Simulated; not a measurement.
## Why doesn't this SnPtF6 calculation finish?

We look at SnPtF6: a thin unrelaxed slab with vacuum, with 8 atoms per cell.

Method: DFT, PBE, PAW, plane waves, scalar-relativistic.

```yaml
crystal:
  lattice:
    - [5.176705, 0.0, 0.0]
    - [-2.636059, -4.782145, 0.0]
    - [0.0, 0.0, 16.199673]
  atoms:
    - { symbol: Pt, position: [0.570733, 0.413755, 0.050061] }
    - { symbol: Sn, position: [0.253953, 0.75553, 0.173984] }
    - { symbol: F, position: [0.071453, 0.195767, 0.023197] }
    - { symbol: F, position: [0.05748, 0.978731, 0.194384] }
    - { symbol: F, position: [0.554758, 0.087065, 0.129431] }
    - { symbol: F, position: [0.108085, 0.710717, 0.061507] }
    - { symbol: F, position: [0.419201, 0.565628, 0.163934] }
    - { symbol: F, position: [0.927162, 0.48795, 0.23742] }
hamiltonian:
  xc: pbe
  pseudopotentials: { kind: paw }
basis:
  ecutwfc: 420
kpoints:
  mp_grid: { grid: [5, 4, 1] }
scf:
  occupations: { method: fermi_dirac, width: 0.05 }
  lower_state_search: "off"
  algorithm: density_mixing
  max_iter: 70
  mixing: { algorithm: anderson, ndim: 1, beta: 0.05, preconditioner: none }
output:
  forces: true
  stress: false
```

The starting density is a sum of atomic densities corrected by a trained network, so it is already close to self-consistency.

Launched as:
```sh
dft run input.yaml --threads 2 --pin off --max-ram 5120MiB --backend cpu --events-out ev --progress --plain --runs-dir out
```

Time: 35 s on 2 threads of Arm Neoverse V1, on a shared host, peak memory 0.58 GiB.

| iteration | Harris–Foulkes energy + 23389 (eV) | density residual (eV) |
| --- | --- | --- |
| 1 | 0.2526 | 1.22e-01 |
| 2 | 0.2572 | 8.27e-02 |
| 3 | 0.2614 | 5.98e-02 |
| 4 | 0.2642 | 4.45e-02 |
| 5 | 0.2660 | 3.40e-02 |
| 6 | 0.2673 | 2.66e-02 |
| 7 | 0.2681 | 2.12e-02 |
| 14 | 0.2695 | 6.17e-03 |
| 20 | 0.2690 | 2.77e-03 |
| 26 | 0.2686 | 1.34e-03 |
| 32 | 0.2682 | 6.68e-04 |
| 39 | 0.2679 | 3.03e-04 |
| 45 | 0.2677 | 1.55e-04 |
| 51 | 0.2678 | 8.01e-05 |
| 57 | 0.2677 | 4.16e-05 |
| 64 | 0.2677 | 1.95e-05 |
| 66 | 0.2677 | 1.57e-05 |
| 67 | 0.2676 | 1.41e-05 |
| 68 | 0.2676 | 1.26e-05 |
| 69 | 0.2676 | 1.14e-05 |
| 70 | 0.2676 | 1.02e-05 |

The run ends with: did not converge after 70 iterations: dr2 = 1.02e-5 (threshold 1.00e-7), under the density mixer `anderson` [...]

Task: What is going wrong, and which changes make it converge?

Result: The residual is still falling at the end, but too slowly: by 4.1 decades in 70 iterations (from 1.2e-01 to 1.0e-05 eV); the run has run out of iterations. The setting at fault is “linear mixing, β 0.05, no preconditioner”: with the default settings (MSR1 mixing, preconditioner LDOS) the same cell converges in 15 iterations, without spin polarisation. With simple mixing and a small β each step removes only a small part of the error. Changes that cure it: a switch to direct minimisation allowed after 20 iterations, with a limit of 70 (25 iterations); iteration limit raised to 200 (114 iterations). No help: Kerker preconditioner added (still too slow, last residual 8e-03 eV); β raised to 0.5 (cycles, last residual 2e+04 eV).
